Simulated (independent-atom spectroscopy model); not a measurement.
Calculated thin-foil intensities (RBEB ionisation, xraylib yields and rates) for an ideal detector. Only a fixed set of main lines is modelled (Kα, Kβ; from Sc Lℓ, Lη, Lα, Lβ1-4,6,15, Lγ1-3; from Gd Mα and Mβ, which are rough), and Siegbahn partners within 80 eV are merged at their weighted mean. Lines under 0.5 % are left out. Conditions: 200 keV beam, spectrum up to 20 keV.

Question: Every element of the compound shows at least one peak. Which elements are present, and in what ratio?

| energy (keV) | relative intensity |
| --- | --- |
| 1.037 | 4.8 |
| 1.068 | 1.8 |
| 1.188 | 98.2 |
| 1.219 | 41.5 |
| 1.239 | 59.5 |
| 1.272 | 23.1 |
| 1.291 | 5.4 |
| 2.634 | 3.7 |
| 2.806 | 1.1 |
| 2.984 | 100.0 |
| 3.151 | 38.0 |
| 3.223 | 9.4 |
| 3.256 | 0.71 |
| 3.348 | 9.1 |
| 3.520 | 3.6 |
| 3.747 | 1.7 |
| 5.546 | 3.9 |
| 6.269 | 93.4 |
| 6.284 | 1.1 |
| 6.940 | 8.0 |
| 6.977 | 41.4 |
| 7.097 | 11.3 |
| 7.116 | 0.91 |
| 7.367 | 15.7 |
| 8.105 | 7.2 |
| 8.413 | 4.7 |
| 9.876 | 82.5 |
| 10.980 | 11.8 |

In this model the signal per atom, relative to the largest, is 0.982 for the peak at 1.188, 0.934 for the peak at 6.269, 1.00 for the peak at 2.984.

Answer: TbAgGe. Assignments: 1.037 Ge Lℓ, 1.068 Ge Lη, 1.188 Ge Lα1,2, 1.219 Ge Lβ1, 1.239 Tb Mα1,2, 1.272 Tb Mβ, 1.291 Ge Lβ3,4, 2.634 Ag Lℓ, 2.806 Ag Lη, 2.984 Ag Lα1,2, 3.151 Ag Lβ1, 3.223 Ag Lβ3,4, 3.256 Ag Lβ6, 3.348 Ag Lβ2,15, 3.520 Ag Lγ1, 3.747 Ag Lγ2,3, 5.546 Tb Lℓ, 6.269 Tb Lα1,2, 6.284 Tb Lη, 6.940 Tb Lβ4, 6.977 Tb Lβ1, 7.097 Tb Lβ3, 7.116 Tb Lβ6, 7.367 Tb Lβ2,15, 8.105 Tb Lγ1, 8.413 Tb Lγ2,3, 9.876 Ge Kα1,2, 10.980 Ge Kβ1,3. Intensity over signal per atom gives Ge 98.2/0.982 ≈ 100, Tb 93.4/0.934 ≈ 100, Ag 100.0/1.00 ≈ 100, in the ratio 1 : 1 : 1.
